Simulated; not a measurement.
The relaxed structure here is a generated cell of TiC: the first start was made by placing the elements on the sites of a structure type, and the end was not matched to a known phase here, so it may be hypothetical. Known forms of TiC include space group No. 225.

One stationary structure of TiC. Level of theory: PBE (plane waves to 420 eV, PAW, scalar-relativistic).

```xyz
6
Lattice="2.9217 0.0000 0.0000 0.0000 2.6867 4.9427 0.0000 -2.6867 4.9427" Properties=species:S:1:pos:R:3 pbc="T T T"
Ti     0.0000     0.0000     4.8624
Ti     0.0000    -1.4195     7.1794
Ti     0.0000     1.4195     7.1794
C      0.0000     0.0000     0.6420
C      1.4609     0.0000     3.3989
C      1.4609     0.0000     6.5585
```

Task: Find the space group and the Wyckoff positions (tolerance 0.01 Å).

Result: Space group Amm2 (No. 38); a = 2.9217 Å, b = 5.3734 Å, c = 9.8854 Å, α = 90.00°, β = 90.00°, γ = 90.00°

```
atom  site  symmetry       x       y       z
----  ----  --------  ------  ------  ------
Ti      2a       mm2  0.0000  0.0000  0.4919
Ti      4d       m..  0.0000  0.2358  0.2263
C       2a       mm2  0.0000  0.0000  0.0649
C       2b       mm2  0.5000  0.5000  0.8438
C       2b       mm2  0.5000  0.5000  0.1635
```

Task: Give the shortest distances between elements (the closest pairs, up to four, under 3.6 Å).

Result: C–Ti 2.04 Å; Ti–Ti 2.53 Å; C–C 2.92 Å.

| Quantity | Value |
|---|---|
| Volume per atom | 12.93 Å³ |
| Band gap | no gap (metallic) |
| Density of states at the Fermi level | about 0.41 states/eV/atom (0.05 eV Fermi–Dirac broadening, 16×10×10 k-mesh) |

No spin polarisation in the result.

The run could not lose the symmetry of its start, so the end can be a saddle point.

It was reached from a disturbed copy of a P6/mmm (No. 191) cell, against which it lies -0.09 eV/atom.
